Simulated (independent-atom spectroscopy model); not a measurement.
Ion backscattering of K₂BrCl

Material: K₂BrCl, density 2.389 g/cm³ (from a DFT-relaxed cell). Simulated ion backscattering from a thin film (Rutherford cross sections with L'Ecuyer screening, mean atomic weights, no energy loss or resonances); ideal resolution, and atoms about as light as the ion give no peak.

Input settings:

```yaml
task: "rbs"
elements: ["K", "Br", "Cl"]
counts: [2, 1, 1]
density: 2.389   # g/cm^3
ion: "He"
ion_energy: 1.5   # MeV
scattering_angle: 120   # deg
```

Conditions: 1.5 MeV ⁴He ions, scattering angle 120°.

```
energy (keV)  assignment  relative intensity  kinematic factor  cross section (b/sr)
        1067          Cl                23.4            0.7115                  1.16
        1102           K                58.7            0.7347                  1.46
        1291          Br               100.0            0.8603                  4.96
```

Q: How do the shares of the listed intensity compare with the atomic fractions?

A: Br: 54.9 % of the intensity, 25.0 % of the atoms; K: 32.2 % of the intensity, 50.0 % of the atoms; Cl: 12.9 % of the intensity, 25.0 % of the atoms. The Rutherford cross section grows roughly as Z².
